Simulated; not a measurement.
SrHfO3 in space group P4mm (No. 99; Sr on 1b, Hf on 1a, O on 2c, O on 1a) at seven volumes, plane-wave PAW HSE06, shape and atoms relaxed at each. One row is withheld.

```json
[
 {"V (Å³/atom)": "12.741", "P (GPa)": "19.56"},
 {"V (Å³/atom)": "13.161", "P (GPa)": "11.87"},
 {"V (Å³/atom)": "13.581", "P (GPa)": "?"},
 {"V (Å³/atom)": "14.001", "P (GPa)": "-0.01"},
 {"V (Å³/atom)": "14.421", "P (GPa)": "-4.41"},
 {"V (Å³/atom)": "14.841", "P (GPa)": "-7.89"},
 {"V (Å³/atom)": "15.261", "P (GPa)": "-10.31"}
]
```

### Question
Fit the shown pressures and predict the withheld one.

### Answer
P = (3/2)B₀(x^(7/2) − x^(5/2))[1 + (3/4)(B′ − 4)(x − 1)] with x = (V₀/V)^(2/3). Least squares on the six rows gives V₀ = 13.997 Å³/atom, B₀ = 158 GPa, B′ = 6.06. At V = 13.581, x = 1.0203 and P = 5.22 GPa. The run itself gave 5.33 GPa. The polar distortion fades on compression: the two smallest cells relaxed to practically cubic perovskite, while the larger ones grow more polar and tetragonal. One smooth equation across both is only approximate, so B₀ and B′ are effective fit values, not those of a single unchanged structure.

The workflow started from a Materials Project entry (that database holds measured and hypothetical structures alike); the Crystallography Open Database copy checked does not list it. COD files the formula under space group No. 62, 63, 221, so this cell is another polymorph or a model. Its standing as an ambient phase is unchecked. The cell was relaxed with HSE06 under the symmetry of its start; its stability against distortions is not shown here. No spin polarisation was allowed. Scalar-relativistic: spin–orbit coupling is off unless named, which matters more the heavier the elements.

Potentials: the later of the program's two PAW sets.
